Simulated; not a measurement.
Problem. AlRh (CsCl type, Pm-3m) is relaxed with plane-wave PAW r²SCAN. What lattice parameters of the conventional cell result?

Solution. a = 2.977 Å.

The workflow started from a Materials Project entry (that database holds measured and hypothetical structures alike); the Crystallography Open Database copy checked does not list it. With Al and Rh taken as one species the cell has the higher symmetry Im-3m, so it may be an ordered model of a mixed-site phase. Its standing as an ambient phase is unchecked. The cell was relaxed with r²SCAN under the symmetry of its start; its stability against distortions is not shown here. The run is not spin-polarised.

Potentials: the later of the program's two PAW sets.
